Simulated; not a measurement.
Question: Each is relaxed and computed with DFT-PBE with PAW potentials. Which is the only metal?
A) KF, rock salt
B) VSi, rock salt
C) AlN, rock salt
D) NaH, rock salt

Answer: B, VSi, rock salt. VSi: metal; KF: gap 5.96 eV (direct); AlN: gap 4.44 eV (indirect); NaH: gap 3.76 eV (indirect). Constructed cells (a structure type filled with these elements, in neither database checked): VSi, rock salt. Not the usual ambient phase: AlN, rock salt. Began spin-polarised and lost the moments: VSi, rock salt. All cells were relaxed under the symmetry of their starts (and spin orders); stability against distortions was not tested throughout.

Potentials: the later of the program's two PAW sets.
